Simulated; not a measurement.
How the vibrations of Sb2Au change with volume

All numbers below come from DFT PBEsol, scalar-relativistic, plane waves, PAW. Cutoff 420 eV, 12×12×12 k-points (Γ-centred), Fermi-Dirac smearing of 0.15 eV. No spin polarisation. Phonons by linear response, acoustic sum rule imposed.

The cell, relaxed at this level:
```cif
data_structure
_symmetry_space_group_name_H-M 'Fm-3m'
_symmetry_Int_Tables_number 225
_cell_length_a 6.7744
_cell_length_b 6.7744
_cell_length_c 6.7744
_cell_angle_alpha 90.000
_cell_angle_beta 90.000
_cell_angle_gamma 90.000
_cell_volume 310.90
loop_
_atom_site_label
_atom_site_type_symbol
_atom_site_symmetry_multiplicity
_atom_site_Wyckoff_symbol
_atom_site_fract_x
_atom_site_fract_y
_atom_site_fract_z
_atom_site_occupancy
Sb1 Sb 8 c 0.25000 0.75000 0.75000 1
Au1 Au 4 a 0.00000 0.00000 0.00000 1
```

In a metal, frequencies depend on the k mesh and the smearing, soft modes most. Spin–orbit coupling is left out, which can shift energies with elements as heavy as these.


Task: Give the optical frequencies at Γ (cm⁻¹) at the three volumes and the mode Grüneisen parameters.

Result:
```csv
0.98 V,V,1.02 V,γ,degeneracy
91,86,80,3.12,3
109,104,99,2.58,3
```

Task: What pressures hold the two strained cells, and what bulk modulus follows?

Result: 1.76 GPa at 0.98 V and -1.57 GPa at 1.02 V, so B = −dP/d ln V ≈ 83 GPa.

Wall time of the runs, where recorded: PBEsol single point (2 runs, 3 atoms), 8.2 to 9 s each; PBEsol cell relaxation (3 atoms), 32 s; PBEsol phonon run (3 runs), 1.7 to 2.1 min each. They ran on one thread of Arm Neoverse V2. The times give a sense of scale, and aren't a controlled comparison. The hosts were shared, so the times are rough. The program was a development build.
